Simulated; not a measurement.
The relaxed structure here is a generated cell of TiAl: the first start was made by placing the elements on the sites of a structure type, and the end was not matched to a known phase here, so it may be hypothetical. Known forms of TiAl include space group No. 123.

The end point of a relaxation of TiAl. Space group I4₁/amd (No. 141). Level of theory: r2SCAN (plane waves to 500 eV, PAW, scalar-relativistic).

Space group I4₁/amd, origin choice 1 (No. 141); a = 3.843 Å, b = 3.843 Å, c = 8.790 Å, α = 90.00°, β = 90.00°, γ = 90.00°

```csv
atom,site,symmetry,x,y,z
Al,4a,-4m2,0.0000,0.0000,0.0000
Ti,4b,-4m2,0.0000,0.0000,0.5000
```
(The calculation used a cell of 4 atoms; values per cell refer to that cell.)

For TiAl, the volume per atom is 16.22 Å³ and the band gap comes out as zero (metallic). The density of states at the Fermi level is about 0.44 states/eV/atom (0.05 eV Fermi–Dirac broadening, 17×17×17 k-mesh). The shortest distances is Al–Ti 2.72 Å; Al–Al 2.92 Å; Ti–Ti 2.92 Å and the k-mesh is 17×17×17.

The calculation was run without spin polarisation, so magnetic order was not tested.

It was reached from a disturbed copy of a Fd-3m (No. 227) cell (AFLOW prototype AB_cF16_227_a_b (B32, as in NaTl)), against which it lies -0.33 eV/atom.
